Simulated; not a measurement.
# How far is this HfB from the hull?

All numbers below come from DFT PBE, scalar-relativistic, plane waves, PAW. All cells share a 420 eV cutoff and Γ-centred k meshes spaced at most about 0.3 Å⁻¹ (about 0.25 or finer for metals, 2π included). No spin polarisation.

The zero of energy is the elements' standard structures at the same level; no fitted shifts are applied.

All energies are static (0 K, no zero-point motion). These runs have no spin–orbit coupling, which can matter for Hf.

The competitors are the elements and 4 reference phases of this chemical system (from databases or known types: HfB, HfB12, HfB2, HfB3), relaxed at the same level; other known phases may be missing.

The candidate was reached from: random cell.

```yaml
crystal:
  lattice:
    - [-1.76338, 2.73215, 3.07751]
    - [1.76338, -2.73215, 3.07751]
    - [1.76338, 2.73215, -3.07751]
  atoms:
    - { symbol: Hf, position: [0.74861, 0.24861, 0.50000] }
    - { symbol: Hf, position: [0.25139, 0.75139, 0.50000] }
    - { symbol: B, position: [0.64971, 0.50000, 0.14971] }
    - { symbol: B, position: [0.35029, 0.50000, 0.85029] }
```

**Question.** Is it stable, and against what?

**Answer.** Not stable. Its formation energy is -0.402 eV/atom. The lowest competing mixture at this composition is this:

```tsv
phase	space group	source	share of atoms	ΔE_f (eV/atom)
Hf	-	element	0.2500	-0.0012
HfB2	P6/mmm (No. 191)	COD	0.7500	-1.008
```

The lowest database cell of Hf (-0.0012) lies slightly below the reference, hence the non-zero entry.

The mixture lies at -0.756 eV/atom, and the candidate lies 0.35 eV/atom above it. The candidate matches no cell in the subsets of the Crystallography Open Database and the Materials Project at hand. A phase this far over the hull is unlikely to be made. The Crystallography Open Database lists this formula in another space group (No. 225). 
